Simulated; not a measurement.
TiSe2 (CdI2 type, P-3m1), plane-wave PAW PBE+D3(BJ), all energies at zero smearing, with the estimated change up to a 700 eV cutoff added, with one set of potentials and settings (totals compare only within such a set). Cell of 3 atoms (2 Se, 1 Ti): -13442.473 eV.

```json
[
 {"element": "Se", "reference phase": "P3_121, 3 atoms in the cell", "E (eV/atom)": "-5469.4069"},
 {"element": "Ti", "reference phase": "P6/mmm, 3 atoms in the cell", "E (eV/atom)": "-2500.3009"}
]
```

Formation energy per atom, worked out: (-13442.473 − 2×(-5469.4069) − 1×(-2500.3009))/3 = -1.120 eV/atom (-108 kJ per mol of atoms), at 0 K, without zero-point energy or fitted corrections.

The PBE+D3(BJ) relaxation kept the symmetry of its start; of distortions, only those at the zone centre were tested. No spin polarisation was allowed. The references are the lowest solids computed at this level, not always the standard phases.

Potentials: the later of the program's two PAW sets.
